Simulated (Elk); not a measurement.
Compton profiles of LuCd (Pm-3m)

```yaml
crystal:
  lattice:
    - [3.64099, 0.00000, 0.00000]
    - [0.00000, 3.64099, 0.00000]
    - [0.00000, 0.00000, 3.64099]
  atoms:
    - { symbol: Lu, position: [0.50000, 0.50000, 0.50000] }
    - { symbol: Cd, position: [0.00000, 0.00000, 0.00000] }
```

Conventional cell: a = 3.641 Å, b = 3.641 Å, c = 3.641 Å, α = 90.00°, β = 90.00°, γ = 90.00°. Lu (atom 1) has 8 Cd at 3.15 Å as nearest neighbours. Around Cd (atom 2) lie 8 Lu at 3.15 Å.

Level of theory, where no other is named: LDA, all-electron APW+lo in Elk 11.2.3 with local patches, scalar-relativistic. k mesh 8×8×8, Fermi-Dirac smearing of 0.054 eV, RKmax 7.5. Cell and positions are as listed in the database, not relaxed. This phase needn't be the one found at ambient conditions.

The momentum density of the 43 electrons in bands (cores left out) is summed up to 8 bohr⁻¹ and integrated over planes: J(p) = ∬ ρ(p) d²p⊥, in electrons a cell per bohr⁻¹, impulse approximation, no correlation correction.

(1) What are the directional profiles (Cartesian directions)?

(2) How many electrons have |p| along the first direction under 4 bohr⁻¹?

Answers

(1) 

```tsv
p (bohr⁻¹)	J[100]	J[110]	J[111]
0.00	11.749	11.881	11.959
0.25	11.485	11.419	11.403
0.50	10.048	9.910	10.060
0.75	7.949	7.943	7.871
1.00	6.582	6.664	6.709
1.25	5.655	5.622	5.676
1.50	4.622	4.635	4.620
1.75	3.740	3.762	3.697
2.00	3.084	3.082	3.079
2.25	2.533	2.519	2.549
2.50	2.077	2.075	2.092
2.75	1.719	1.727	1.719
3.00	1.464	1.462	1.458
3.25	1.251	1.247	1.243
3.50	1.069	1.071	1.068
3.75	0.924	0.924	0.925
4.00	0.803	0.802	0.805
```

(2) Twice the area under J[100] is 35.24 (the cutoff trims the planes, and the coarse grid in p adds an error of a per cent or so) of 43; the rest lies at higher momentum, in the tails that orthogonality to the cores and any tightly bound shells give, or beyond the cutoff.

Keep in mind: this read-out of Elk was held against a second program or published values on a few crystals only; momentum cutoff trims the tails of tight shells; anisotropy of a metal carries mesh noise.

Time and hardware: the Elk run behind this (2 atoms in its input, one SCF iteration) took 1.9 min (wall time) on one thread of Arm Neoverse V1. Command: `OMP_NUM_THREADS=1 elk`. The host was shared with other jobs, which can slow a run.
